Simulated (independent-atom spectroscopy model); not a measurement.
## X-ray reflectivity of NbN / La₂O₃ / ZrO₂ / SiC

Calculated: specular X-ray reflectivity by Parratt recursion with Névot-Croce roughness and Henke factors; no beam divergence or background; θ is the grazing angle of incidence, not 2θ. Photon energy 10000 eV; layers from the top.

```
layer  density (g/cm³)  thickness (nm)  roughness of its top (nm)
  NbN             7.94            9.82                       0.73
La₂O₃             6.35            12.6                       0.38
 ZrO₂             5.48            6.18                       0.59
  SiC             3.21       substrate                       0.32
```

(θ (°), log₁₀ R): (0.080, -0.01), (0.110, -0.01), (0.140, -0.02), (0.170, -0.02), (0.200, -0.03), (0.230, -0.04), (0.260, -0.07), (0.290, -0.19), (0.320, -0.41), (0.350, -0.66), (0.380, -1.09), (0.410, -1.32), (0.440, -1.79), (0.470, -2.42), (0.500, -1.97), (0.530, -2.01), (0.560, -2.36), (0.590, -2.26), (0.620, -2.12), (0.650, -2.31), (0.680, -2.83), (0.710, -3.07), (0.740, -2.99), (0.770, -3.34), (0.800, -3.87), (0.830, -3.32), (0.860, -3.21), (0.890, -3.44), (0.920, -3.50), (0.950, -3.29), (0.980, -3.33), (1.010, -3.73), (1.040, -4.57), (1.070, -4.17), (1.100, -4.10), (1.130, -4.82), (1.160, -4.95), (1.190, -4.13), (1.220, -4.06), (1.250, -4.41), (1.280, -4.77), (1.310, -4.40), (1.340, -4.31), (1.370, -4.62), (1.400, -5.64), (1.430, -5.75), (1.460, -5.40), (1.490, -6.04), (1.520, -5.45), (1.550, -4.93)

The reflectivity stays below one half from 0.32° on. Away from its ends the grid shows 10 minima deeper than 0.02 in log₁₀ R, and log₁₀ R is -4.9 at 1.55°.
